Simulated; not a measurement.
A starting guess for PRu:

```
CELL_PARAMETERS angstrom
      2.89226     0.00000     0.00000
      0.00000     2.89226     0.00000
      0.00000     0.00000     2.89226
ATOMIC_POSITIONS crystal
  Ru 0.00000 0.00000 0.00000
  P  0.50000 0.50000 0.50000
```

Problem. What pressure does plane-wave PAW PBEsol find here?

Solution. 8.0 GPa.

Problem. Cell and atoms are relaxed under the start's symmetry. What changes?

Solution. The volume grows by 2.9 % and the energy changes by -9 meV/atom; space group Pm-3m. Structure at the end of this first relaxation, on a coarse k-mesh:
```
CELL_PARAMETERS angstrom
      2.91977     0.00000     0.00000
      0.00000     2.91977     0.00000
      0.00000     0.00000     2.91977
ATOMIC_POSITIONS crystal
  Ru 0.00000 0.00000 0.00000
  P  0.50000 0.50000 0.50000
```

A made-up cell: these elements were put on the sites of a structure type; neither database checked (COD, Materials Project) lists it. Whether it is the stable phase at ambient conditions was not checked. Symmetry was held in the PBEsol relaxation; whether a distortion lowers the energy is not shown. No spin polarisation was allowed.

Potentials: the earlier of the program's two PAW sets. The files were generated under PBE; for other functionals the program regenerates the frozen cores, and for LDA and PBEsol the local potential too.
